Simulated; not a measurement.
fluorite-structured RaH2

Level of theory: DFT, PBEsol, scalar-relativistic, no spin polarisation; plane waves to 600 eV with PAW datasets, Γ-centred 6×6×6 mesh, 0.05 eV Gaussian smearing; PAW files: the program's generated set soft_2.

```
CELL_PARAMETERS angstrom
0.00000 3.22811 3.22811
3.22811 0.00000 3.22811
3.22811 3.22811 0.00000
ATOMIC_POSITIONS crystal
Ra 0.00000 0.00000 0.00000
H 0.25000 0.25000 0.25000
H 0.75000 0.75000 0.75000
```

This is a trial structure made by placing the elements on a prototype's sites, so it needn't be the stable form.

Cell and atoms are those of this level's equilibrium.

The cell has space group Fm-3m (read at 0.01 Å). In it the stress is -0.01, -0.01, -0.01, 0.00, 0.00, 0.00 GPa and the largest force component 0.000 eV/Å. Each change below starts from this cell, without further relaxation. Stress is in GPa, positive in compression, in the order xx, yy, zz, yz, xz, xy; energies are counted from the cell above.

Question: What happens when atom 3 (H) is moved by 0.12 Å along z?

Answer: The energy changes by 10.9 meV per cell, and the force on it along the shift is -0.182 eV/Å (−F/u = 1.52 eV/Å²). Stress: 0.05, 0.05, 0.01, 0.00, 0.00, 0.53.
```tsv
atom	Fx (eV/Å)	Fy	Fz
Ra1	0.000	0.000	0.120
H2	0.000	0.000	0.063
H3	0.000	0.000	-0.182
```
In a harmonic crystal the energy would rise by −½F·u = ½ × 1.52 × 0.12² eV = 10.9 meV, which matches.

Question: What stress follows from an engineering strain of -2 % in xz, atoms carried along?

Answer: 0.00, 0.01, 0.00, 0.00, 0.50, 0.00 GPa; the energy changes by 2.1 meV per cell.
```tsv
atom	Fx (eV/Å)	Fy	Fz
Ra1	0.000	0.000	0.000
H2	0.000	0.037	0.000
H3	0.000	-0.037	0.000
```
The change of the stress over the strain gives a clamped-atom stiffness of about 25 GPa for this component.
In a harmonic crystal the energy would rise by V(½Cε² − σ₀ε), with σ₀ the stress of the unstrained cell, = 2.1 meV, which matches.

For elements this heavy, spin–orbit coupling would shift levels and gaps; it isn't included here.

Timing: 3 timed runs behind this (PBEsol single point; inputs of 3 atoms) took 3.3 to 4.5 s of wall time each, on 4 threads of Arm Neoverse V2. Launch command: `dft run input.yaml --threads 4 --pin off --max-ram 4096MiB --backend cpu --events-out ev --progress --plain --runs-dir out`. The hosts were shared, and the program was a development build.
